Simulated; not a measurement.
Relaxed Ga2Se3 (space group Cc):

```xyz
10
Lattice="3.2825 -5.7363 0.0000 3.2825 5.7363 0.0000 -2.1373 0.0000 6.2092" Properties=species:S:1:pos:R:3 pbc="T T T"
Ga     2.3966    -2.8893     3.1343
Ga     3.4653     2.8893     0.0297
Ga     2.2166     0.9838     3.1125
Ga     3.2853    -0.9838     0.0079
Se     2.5257     0.8969     5.5278
Se     3.5944    -0.8969     2.4232
Se     0.0710     0.9238     2.2163
Se    -0.9977    -0.9238     5.3209
Se     3.3486     3.0390     2.4486
Se     2.2799    -3.0390     5.5532
```

The atoms are displaced by Q × the pattern below (from a DFPT mode at Γ, largest move 1; Q in Å), at fixed cell.

```tsv
atom	x	y	z
Ga1	-0.083	-0.069	-0.895
Ga2	0.083	-0.069	0.895
Ga3	-0.211	-0.044	0.660
Ga4	0.211	-0.044	-0.660
Se5	0.457	0.078	0.551
Se6	-0.457	0.078	-0.551
Se7	0.132	-0.250	-0.263
Se8	-0.132	-0.250	0.263
Se9	-0.558	0.272	0.784
Se10	0.558	0.272	-0.784
```

All values below come from LDA (plane waves to 420 eV, PAW, scalar-relativistic). k mesh 6×6×6 (Γ-centred), Fermi-Dirac smearing 0.05 eV. Energies are smeared free energies. Ga2Se3 was relaxed with its symmetry unable to fall. The zero of ΔE is the undisplaced structure.

Question: What ΔE (eV/cell) does the calculation give at Q (Å) = -0.233, -0.187, -0.047, 0.233, 0.280?

Answer: 
| Q (Å) | ΔE (eV/cell) |
|---|---|
| -0.233 | 0.353 |
| -0.187 | 0.227 |
| -0.047 | 0.014 |
| 0.233 | 0.353 |
| 0.280 | 0.508 |

(A displaced cell: forces are minus the slopes of the energy, force constants its curvatures, and phonons follow from these.)
